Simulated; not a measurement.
HgS in space group P3_221 (No. 154; Hg on 3a, S on 3b), plane-wave PAW LDA, all energies at zero smearing, with the estimated change up to a 700 eV cutoff added, with one set of potentials and settings (totals compare only within such a set). Cell of 6 atoms (3 Hg, 3 S): -43176.893 eV.

```json
[
 {"element": "Hg", "reference phase": "C2/m, 1 atoms in the cell", "E (eV/atom)": "-13522.4424"},
 {"element": "S", "reference phase": "Fddd, 32 atoms in the cell", "E (eV/atom)": "-869.4931"}
]
```

Formation energy per atom, worked out: (-43176.893 − 3×(-13522.4424) − 3×(-869.4931))/6 = -0.181 eV/atom (-17 kJ per mol of atoms), at 0 K, without zero-point energy or fitted corrections.

Symmetry was held in the LDA relaxation. A crystal of weakly bound chains computed without a dispersion correction: the cell and the soft elastic constants depend strongly on that. The references are the lowest solids computed at this level, not always the standard phases. Spin–orbit coupling is left out wherever it is not named.

Potentials: the later of the program's two PAW sets.
